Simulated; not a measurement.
Sn (hcp (Mg type), P6_3/mmc) is relaxed with PBEsol (plane waves, PAW). What lattice parameters of the conventional cell result?

a = 3.289 Å, c = 5.601 Å.

The start of the workflow was typed in or built on a structure type; neither database checked (COD, Materials Project) lists it. It is not the phase usual at ambient conditions (space group No. 141). The cell was relaxed with PBEsol under the symmetry of its start; of distortions, only those at the zone centre were tested. Axis ratios of metals converge slowly with the k-mesh, so a and c are less sure than the volume. Scalar-relativistic: spin–orbit coupling is off unless named, which matters more the heavier the elements.

Potentials: the earlier of the program's two PAW sets. The files were generated under PBE; for other functionals the program regenerates the frozen cores, and for LDA and PBEsol the local potential too.
